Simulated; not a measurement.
Below is a relaxed structure of TiAlNi. The cell was found from a structure generator's guess, not taken from experiment.

Method: DFT PBE, scalar-relativistic, plane waves, PAW. Cutoff 420 eV, Γ-centred mesh, Gaussian smearing, no spin polarisation.

```cif
data_structure
_symmetry_space_group_name_H-M 'P 1'
_symmetry_Int_Tables_number 1
_cell_length_a 7.8847
_cell_length_b 7.8847
_cell_length_c 5.7697
_cell_angle_alpha 100.843
_cell_angle_beta 100.843
_cell_angle_gamma 29.380
_cell_volume 172.62
loop_
_atom_site_label
_atom_site_type_symbol
_atom_site_fract_x
_atom_site_fract_y
_atom_site_fract_z
_atom_site_occupancy
Ti1 Ti 0.04686 0.04686 0.32518 1
Ti2 Ti 0.86239 0.86239 0.43284 1
Ti3 Ti 0.48039 0.48039 0.61768 1
Ti4 Ti 0.25943 0.25943 0.62925 1
Al1 Al 0.78227 0.78227 0.95549 1
Al2 Al 0.11116 0.11116 0.87741 1
Al3 Al 0.40518 0.40518 0.12062 1
Al4 Al 0.67963 0.67963 0.29043 1
Ni1 Ni 0.54412 0.54412 0.02870 1
Ni2 Ni 0.25700 0.25700 0.19296 1
Ni3 Ni 0.93351 0.93351 0.86524 1
Ni4 Ni 0.64405 0.64405 0.66420 1
```

Energies over the elements count from the elements' standard structures at the same level, with no fitted energy shifts.

(1) Find its symmetry and describe it.

(2) How far does it lie from the elements in energy?

(3) Is it a metal?

Answers

(1) Cm (No. 8). Conventional cell: a = 15.254 Å, b = 3.999 Å, c = 5.770 Å, β = 101.2°. Around Ti on its first site lie 2 Ni at 2.63 Å, 3 Ni at 2.87–2.98 Å, 6 Al at 2.88–3.15 Å, 3 Ti at 2.92–3.00 Å, 1 Ti at 3.37 Å and 1 Ni at 3.44 Å; around Ti on its second site lie 1 Ni at 2.52 Å, 4 Al at 2.75–2.85 Å, 5 Ti at 2.76–3.00 Å and 2 Ni at 2.76 Å; around Al on its first site lie 4 Ni at 2.43–2.50 Å, 3 Al at 2.71–2.78 Å and 3 Ti at 2.72–2.79 Å; around Ni on its first site lie 2 Al at 2.28–2.31 Å, 1 Ti at 2.38 Å, 2 Al at 2.48 Å, 2 Ti at 2.63 Å and 3 Ni at 2.67–2.83 Å; 8 more sites not described.

(2) −0.43 eV/atom. It lies below the elements, which doesn't yet make it stable against other compounds or structures.

(3) Yes, bands cross the Fermi level on the 10×10×8 mesh.

The last run used a 10×10×8 mesh (in the run's order of axes) for its 12-atom cell and Gaussian smearing of 0.10 eV. Trial moments died out on the coarse mesh, so the last step has no spin; another magnetic start might hold. This cell was reached by moving the atoms of another relaxed cell at random and relaxing again, last within the group found; it had no such test of its own.

Wall-clock times with 12 atoms in the input, where recorded: PBE single point (2 runs), 6.8 to 80 s each; PBE cell relaxation (3 runs), 33 s to 6.6 min each. They ran on 4 threads of Intel Xeon at 2.7 GHz. Launch command: `dft run input.yaml --threads 4 --pin off --max-ram 8192MiB --backend cpu --events-out ev --progress --plain --runs-dir out`. Each time covers all that its run computed. The hosts were shared, and the program was a development build.
